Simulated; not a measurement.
## Relaxation: CdBr$_{2}$

Run with:

```bash
dft run input.yaml --threads 2 --pin off --max-ram 3584MiB --backend cpu --events-out ev --progress --plain --runs-dir out
```

Input:

```yaml
crystal:
  lattice:
    - [5.85785095, 3.31236346, 0.09004427]
    - [-2.00979522, 3.41139891, -0.01685684]
    - [2.03682997, 1.12207744, 6.4263661]
  atoms:
    - { symbol: Cd, position: [0.995407, 0.011538, 0.99023] }
    - { symbol: Cd, position: [0.529881, 0.495276, 0.997518] }
    - { symbol: Br, position: [0.255626, 0.518246, 0.73347] }
    - { symbol: Br, position: [0.732359, 0.015194, 0.761677] }
    - { symbol: Br, position: [0.24035, 0.00471, 0.268846] }
    - { symbol: Br, position: [0.743199, 0.508384, 0.265059] }
kpoints:
  mp_grid: { grid: [3, 5, 3], shift: [0.0, 0.0, 0.0] }
magnetization:
  spin_polarized: false
scf:
  occupations: { method: fermi_dirac, width: 0.05 }
  lower_state_search: "off"
hamiltonian:
  pseudopotentials: { kind: paw }
  xc: r2scan
basis:
  ecutwfc: 500
  fft_grid_basis: typed
relax:
  max_steps: 40
  f_tol: 0.03
output:
  forces: true
  stress: true
  eigenvalues: true
  populations: true
  elf: true
  write_potential: true
  volumetric_format: npy
  dos:
    e_range: [-12, 8]
    de: 0.05
    projected: { site_lists: { Br: [Br], Cd: [Cd] } }
  bader: false
checkpoint:
  read: saved_state
```

Origin of the cell: a known structure type with other elements, at an estimated volume, so it need not be a known compound.

The saved state is a converged single point of the same cell.

Steps:

| step | ΔF (meV/atom) | max force component (eV/Å) | SCF iterations | step was |
| --- | --- | --- | --- | --- |
| 1 | 0.0 | 1.325 | 5 | accepted |
| 2 | -45.5 | 0.563 | 7 | accepted |
| 3 | -58.3 | 0.025 | 5 | accepted |
| 4 | -58.3 | 0.025 | 4 | accepted |

Before:

Space group P1 (No. 1); the run's cell has a = 6.730 Å, b = 3.959 Å, c = 6.834 Å, α = 90.79°, β = 69.34°, γ = 91.02°. Shortest distances: Br–Cd 2.55 Å.

After:

Space group P-1 (No. 2); the run's cell has a = 6.730 Å, b = 3.959 Å, c = 6.834 Å, α = 90.79°, β = 69.34°, γ = 91.02°. Shortest distances: Br–Cd 2.75 Å.

```
CELL_PARAMETERS angstrom
5.85785 3.31236 0.09004
-2.00980 3.41140 -0.01686
2.03683 1.12208 6.42637
ATOMIC_POSITIONS crystal
Cd 0.99989 0.00913 0.00222
Cd 0.49935 0.50828 0.00332
Br 0.25485 0.50762 0.75381
Br 0.75408 0.00703 0.75415
Br 0.24405 0.01036 0.25189
Br 0.74461 0.51093 0.25141
```

```yaml
Free_energy_lowered_by: 58.3 meV/atom
Final_pressure: 1.68 GPa
Relaxation_steps_listed: 4
Gap_on_the_mesh: 3.51 eV
```

Caveats: the SCF threshold is looser than advised for a stress.

The run took 80 s of wall time on 2 CPU thread(s) of a shared host, from a saved density.
